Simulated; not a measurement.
BP (zinc blende), relaxed with r²SCAN (plane waves, PAW): a = b = c = 4.5364 Å, α = β = γ = 90.00°.

```
Item                                  Result
------------------------------------  ------
gap (eV)                                1.41
ΔH_f (eV/atom)                         -0.48
B₀ by P(V) fit (GPa)                     169
K_Hill (GPa)                             169
G_Hill (GPa)                             174
ε∞                                      8.74
ε0                                      8.83
highest Γ mode, no LO–TO term (cm⁻¹)     819
electron conductivity mass (mₑ)         0.30
Θ_D (K)                                 1100
```

Q: The same phase is relaxed and computed with LDA in the same code. What are the cell and these values now?

A: a = 4.4907 Å, b = 4.4907 Å, c = 4.4907 Å, α = 90.00°, β = 90.00°, γ = 90.00°.

gap (eV): 1.14
ΔH_f (eV/atom): -0.45
B₀ by P(V) fit (GPa): 176
K_Hill (GPa): 176
G_Hill (GPa): 169
ε∞: 9.18
ε0: 9.35
highest Γ mode, no LO–TO term (cm⁻¹): 821
electron conductivity mass (mₑ): 0.31
Θ_D (K): 1080

All cells were relaxed under the symmetry of their starts (and spin orders); stability against distortions was not tested throughout.

Potentials: the earlier of the program's two PAW sets. The files were generated under PBE; for other functionals the program regenerates the frozen cores, and for LDA and PBEsol the local potential too.

The program is a plane-wave DFT code.

Formation energies count from the lowest solids of the elements computed at the same level, not from gases.
